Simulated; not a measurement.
Relaxed TiO₂ (space group C2/m):

```yaml
crystal:
  lattice:
    - [6.03074, -1.84910, 0.00000]
    - [6.03074, 1.84910, 0.00000]
    - [-1.88748, 0.00000, 6.19027]
  atoms:
    - { symbol: Ti, position: [0.80476, 0.80476, 0.71518] }
    - { symbol: Ti, position: [0.19524, 0.19524, 0.28482] }
    - { symbol: Ti, position: [0.10098, 0.10098, 0.70821] }
    - { symbol: Ti, position: [0.89902, 0.89902, 0.29179] }
    - { symbol: O, position: [0.05844, 0.05844, 0.37032] }
    - { symbol: O, position: [0.94156, 0.94156, 0.62968] }
    - { symbol: O, position: [0.63820, 0.63820, 0.70481] }
    - { symbol: O, position: [0.36180, 0.36180, 0.29519] }
    - { symbol: O, position: [0.13386, 0.13386, 0.00347] }
    - { symbol: O, position: [0.86614, 0.86614, 0.99653] }
    - { symbol: O, position: [0.73647, 0.73647, 0.34967] }
    - { symbol: O, position: [0.26353, 0.26353, 0.65033] }
```

The atoms are displaced by Q × the pattern below (from a DFPT mode at Γ, largest move 1; Q in Å), at fixed cell.

```json
[
 {"atom": "Ti1", "x": "0.000", "y": "-0.397", "z": "0.000"},
 {"atom": "Ti2", "x": "0.000", "y": "0.397", "z": "0.000"},
 {"atom": "Ti3", "x": "0.000", "y": "0.019", "z": "0.000"},
 {"atom": "Ti4", "x": "0.000", "y": "-0.019", "z": "0.000"},
 {"atom": "O5", "x": "0.000", "y": "-1.000", "z": "0.000"},
 {"atom": "O6", "x": "0.000", "y": "1.000", "z": "0.000"},
 {"atom": "O7", "x": "0.000", "y": "-0.152", "z": "0.000"},
 {"atom": "O8", "x": "0.000", "y": "0.152", "z": "0.000"},
 {"atom": "O9", "x": "0.000", "y": "-0.277", "z": "0.000"},
 {"atom": "O10", "x": "0.000", "y": "0.277", "z": "0.000"},
 {"atom": "O11", "x": "0.000", "y": "0.116", "z": "0.000"},
 {"atom": "O12", "x": "0.000", "y": "-0.116", "z": "0.000"}
]
```

The numbers are results of LDA (plane waves to 420 eV, PAW, scalar-relativistic), not measurements. k mesh 8×8×5 (Γ-centred), Fermi-Dirac smearing 0.05 eV. The energy includes the smearing's −TS. This structure of TiO2 comes from the Materials Project and wasn't matched to a measured cell, so whether it has been observed is unchecked; the measured ambient cells at hand have space group No. 60 or 61 or 136 or 141. TiO2 is run without spin polarisation. TiO2 was relaxed with its symmetry unable to fall. ΔE is measured from the undisplaced structure.

```csv
Q (Å),ΔE (meV/cell)
-0.2800,withheld
-0.2333,275
-0.1867,170
-0.1400,93
-0.0933,40
-0.0467,10
0.0000,0
0.0467,10
0.0933,40
0.1400,93
0.1867,170
0.2333,275
0.2800,withheld
```

Q: Fit an even polynomial form (powers 2, 4) to the given rows and predict ΔE at Q = 0.2800.

A: Least squares on the 11 given rows: ΔE = (4559)·Q² + (9079)·Q⁴, in meV/cell with Q in Å; root-mean-square residual 0.2 meV/cell. At 0.2800 the fit gives 413 meV/cell; the calculation gives 411 meV/cell, so the extrapolation is off by 2 (+0.5 %). The quadratic term alone would give 357 meV/cell.

(A displaced cell: forces are minus the slopes of the energy, force constants its curvatures, and phonons follow from these.)
